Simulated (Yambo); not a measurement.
```xyz
7
Lattice="5.3619 0.0000 0.0000 0.0000 5.3619 0.0000 0.0000 0.0000 15.6000" Properties=species:S:1:pos:R:3 pbc="T T T"
S      4.0717     4.0717    -1.2864
S      4.0717     1.2902     1.2864
S      1.2902     1.2902    -1.2864
S      1.2902     4.0717     1.2864
Cu     0.0000     2.6810     0.0000
Cu     2.6810     0.0000     0.0000
W      0.0000     0.0000     0.0000
```

Response from Yambo on PBEsol (pw.x of Quantum ESPRESSO, ONCV potentials, without SOC) bands: 6×6×1 mesh, 123 bands, 2 Ry local-field block, 0.2 eV broadening.

Question: Give the static in-plane polarisability without and with local fields.

Answer: 
```tsv
field along	α(0), independent particles (Å)	α(0), RPA with local fields (Å)	screening length 2πα (Å)
x	3.14	2.34	14.7
```
Electronic (clamped-ion) response only. Spin-orbit coupling, left out here, changes gap and response of such heavy elements. Convergence of the RPA response with its 6×6×1 mesh was not tested.

Geometry relaxed with PBEsol.

This is a model layer cut from the bulk structure; whether it is stable on its own was not checked.
